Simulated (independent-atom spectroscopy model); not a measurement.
X-ray reflectivity of LiNbO₃ / SrTiO₃

Simulated: specular X-ray reflectivity by Parratt recursion with Névot-Croce roughness and Henke factors; no beam divergence or background; θ is the grazing angle of incidence, not 2θ. Photon energy 8047.8 eV; layers from the top.

| layer | density (g/cm³) | thickness (nm) | roughness of its top (nm) |
| --- | --- | --- | --- |
| LiNbO₃ | 4.59 | 9.54 | 0.51 |
| SrTiO₃ | 5.12 | substrate | 0.45 |

(θ (°), log₁₀ R): (0.100, -0.01), (0.150, -0.02), (0.200, -0.03), (0.250, -0.05), (0.300, -0.14), (0.350, -1.15), (0.400, -1.57), (0.450, -1.74), (0.500, -1.89), (0.550, -2.07), (0.600, -2.29), (0.650, -2.53), (0.700, -2.77), (0.750, -2.96), (0.800, -3.08), (0.850, -3.14), (0.900, -3.20), (0.950, -3.28), (1.000, -3.39), (1.050, -3.54), (1.100, -3.72), (1.150, -3.89), (1.200, -4.03), (1.250, -4.10), (1.300, -4.13), (1.350, -4.15), (1.400, -4.21), (1.450, -4.30), (1.500, -4.44), (1.550, -4.60), (1.600, -4.77), (1.650, -4.89), (1.700, -4.96), (1.750, -4.97), (1.800, -4.99), (1.850, -5.03), (1.900, -5.12), (1.950, -5.24), (2.000, -5.41), (2.050, -5.58)

The reflectivity stays below one half from 0.35° on. Away from its ends the grid shows no minima deeper than 0.02 in log₁₀ R, and log₁₀ R is -5.6 at 2.05°.
